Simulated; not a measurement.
N (α-N2), relaxed with r²SCAN (plane waves, PAW): a = b = c = 5.7760 Å, α = β = γ = 90.00°.

- gap (eV): 8.27

The same phase is relaxed and computed with r²SCAN+D4 in the same code. What are the cell and these values now?

a = b = c = 5.5951 Å, α = β = γ = 90.00°.

- gap (eV): 8.12

Gas or liquid at ambient conditions: N, α-N2. Weakly bound layers, chains or molecules computed without a dispersion correction, so cells and soft constants are ill determined: N, α-N2 with r²SCAN. All cells were relaxed under the symmetry of their starts (and spin orders); stability against distortions was not tested throughout.

Potentials: the earlier of the program's two PAW sets. The files were generated under PBE; for other functionals the program regenerates the frozen cores, and for LDA and PBEsol the local potential too.

The program is a plane-wave DFT code.
